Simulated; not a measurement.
## Two-dimensional Ge2Sb2Te5, first-principles data

Ge₂Sb₂Te₅:
```
CELL_PARAMETERS angstrom
      4.28801     0.00000     0.00000
     -2.14401     3.71353     0.00000
      0.00000     0.00000    55.00000
ATOMIC_POSITIONS crystal
  Ge 0.66667 0.33333 0.46843
  Sb 0.00000 0.00000 0.40054
  Te 0.00000 0.00000 0.50000
  Te 0.33333 0.66667 0.43761
  Te 0.66667 0.33333 0.36957
  Ge 0.33333 0.66667 0.53157
  Sb 0.00000 0.00000 0.59946
  Te 0.66667 0.33333 0.56239
  Te 0.33333 0.66667 0.63043
```
The layer is periodic in x and y and isolated along z.

Method: the unnamed program at the PBE level (PAW). Lattice and atoms are relaxed at this level; other levels are named.

**Structure**

```
Item                                        Result
-------------------------------------  -----------
In-plane lattice                       a = 4.288 Å
Distance between the outermost nuclei      14.35 Å
```

**Electronic structure**

```
Item                                                                                                                                     Result
------------------------------------------------------------------------------------------------------  ---------------------------------------
Band gap                                                                                                                     0.73 eV (indirect)
Valence-band maximum                                                                                    on the Γ–M line, 31 % of the way from Γ
Conduction-band minimum                                                                                  on the Γ–M line, 9 % of the way from Γ
Ionisation potential (Kohn–Sham)                                                                                                        4.85 eV
Electron affinity (Kohn–Sham)                                                                                                           4.12 eV
Electron effective mass, in the valley on the Γ–M line, 9 % of the way from Γ                                 0.082 along x, 0.095 along y (mₑ)
Hole effective mass, in the valley on the Γ–M line, 31 % of the way from Γ                                      0.71 along x, 0.17 along y (mₑ)
Electron effective mass with spin–orbit coupling, in the valley on the Γ–M line, 8 % of the way from Γ          0.20 along x, 0.26 along y (mₑ)
Hole effective mass with spin–orbit coupling, in the valley on the Γ–M line, 30 % of the way from Γ             0.38 along x, 0.20 along y (mₑ)
Gap with spin–orbit coupling                                                                                                            0.51 eV
HSE06 gap on the PBE cell                                                                                                               1.05 eV
HSE06 ionisation potential                                                                                                              5.13 eV
```

Space group P-3m1. The layer was cut from a bulk crystal (Materials Project mp-1224375); whether it exists free-standing was not checked. The cell was relaxed with PBE under the symmetry of its start; whether a distortion lowers the energy is not shown. Spin–orbit coupling is left out wherever it is not named. The hole masses are for the valley along y. The electron masses are for a valley along the first reciprocal lattice vector, which is parallel to neither x nor y, so they are not the principal masses of that valley.

Potentials: the later of the program's two PAW sets.
